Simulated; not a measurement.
BaHfO3 (cubic perovskite, Pm-3m), a = b = c = 4.2063 Å, α = β = γ = 90.00°.

Relaxed with PBE.

Problem. Decompose the optical modes at the zone centre into irreducible representations, and say which are infrared and Raman allowed.

Solution. Point group m-3m: Γ_opt = 3T1u + T2u. Infrared: T1u. Raman: none.

Problem. Assign frequencies (DFPT, PBE (plane waves, PAW); without the LO–TO term).

Solution. T1u 95, T1u 179, T2u 203, T1u 495 cm⁻¹.

The cell was relaxed with PBE under the symmetry of its start; phonons on a q-mesh show no instability. No spin polarisation was allowed. Spin–orbit coupling is left out wherever it is not named.

Potentials: the later of the program's two PAW sets.
